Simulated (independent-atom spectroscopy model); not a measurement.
# W: photoelectron survey

Material: W, density 19.3 g/cm³ (nominal value). Simulated survey. Each area is atoms × Dirac-Hartree-Slater cross section × dipole angular factor (unpolarised light) × TPP-2M mean free path, with flat transmission and tabulated elemental binding energies, so there are no chemical shifts. The TPP-2M gap parameter is set to 0, which shortens the paths if the solid is an insulator. Listed are full shells bound by more than 14 eV, with kinetic energy above 150 eV and area above 1 % of the strongest (a doublet is listed only if both partners pass the cuts on binding and kinetic energy, and then whole if its stronger partner passes 1 %); Auger lines and the 2s levels of N, O and F are left out, and shallow levels are bands in real solids.

Conditions: photon energy 1486.7 eV, 90° between source and analyser.

```
binding energy (eV)  assignment  relative intensity
               31.4     W 4f7/2                60.4
               33.6     W 4f5/2                47.6
               36.8     W 5p3/2                10.0
               45.3     W 5p1/2                 4.5
               75.6        W 5s                 4.9
              243.5     W 4d5/2               100.0
              255.9     W 4d3/2                67.9
              423.6     W 4p3/2                50.3
              490.4     W 4p1/2                19.5
              594.1        W 4s                16.9
```
